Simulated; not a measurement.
FSi:
```
FSi
1.0
    3.96688     0.00000     0.00000
   -1.98344     3.43542     0.00000
    0.00000     0.00000    34.00000
Si F
2 2
Direct
  0.33333   0.66667   0.48970
  0.66667   0.33333   0.51030
  0.33333   0.66667   0.44183
  0.66667   0.33333   0.55817
```
The layer is periodic in x and y and isolated along z.

Relaxed with PBE.

Problem. All from DFT-PBE with PAW potentials, unless another level is named. Give the electron affinity (Kohn–Sham).

Solution. 5.76 eV.

Problem. Predict the ionisation potential (Kohn–Sham).

Solution. 6.44 eV.

Problem. Predict the electron effective mass, in the valley at Γ.

Solution. 0.16 mₑ.

Space group P-3m1 (capped honeycomb (chair)-type). The layer was typed in or built on a layer type; whether it exists free-standing was not checked. Symmetry was held in the PBE relaxation; whether a distortion lowers the energy is not shown.

Potentials: the later of the program's two PAW sets.

Edges and masses are those of Kohn–Sham bands, whose gap is no quasiparticle gap.
